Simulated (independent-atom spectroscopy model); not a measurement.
# X-ray reflectivity of LiF / SiC

Simulated: specular X-ray reflectivity by Parratt recursion with Névot-Croce roughness and Henke factors; no beam divergence or background; θ is the grazing angle of incidence, not 2θ. Photon energy 6930.3 eV; layers from the top.

```csv
layer,density (g/cm³),thickness (nm),roughness of its top (nm)
LiF,2.27,2.67,0.1
SiC,3.21,substrate,0.65
```

```
θ (°)  log₁₀ R
  0.1     0.00
 0.15    -0.01
  0.2    -0.01
 0.25    -0.02
  0.3    -0.11
 0.35    -1.01
  0.4    -1.46
 0.45    -1.81
  0.5    -2.11
 0.55    -2.38
  0.6    -2.63
 0.65    -2.87
  0.7    -3.10
 0.75    -3.32
  0.8    -3.53
 0.85    -3.72
  0.9    -3.89
 0.95    -4.02
    1    -4.11
 1.05    -4.16
  1.1    -4.19
 1.15    -4.20
  1.2    -4.21
 1.25    -4.22
  1.3    -4.23
 1.35    -4.24
  1.4    -4.25
 1.45    -4.28
  1.5    -4.30
 1.55    -4.33
  1.6    -4.37
 1.65    -4.40
  1.7    -4.44
 1.75    -4.49
  1.8    -4.53
 1.85    -4.58
  1.9    -4.63
 1.95    -4.69
    2    -4.74
 2.05    -4.80
```

The reflectivity stays below one half from 0.35° on. Away from its ends the grid shows no minima deeper than 0.02 in log₁₀ R, and log₁₀ R is -4.8 at 2.05°.
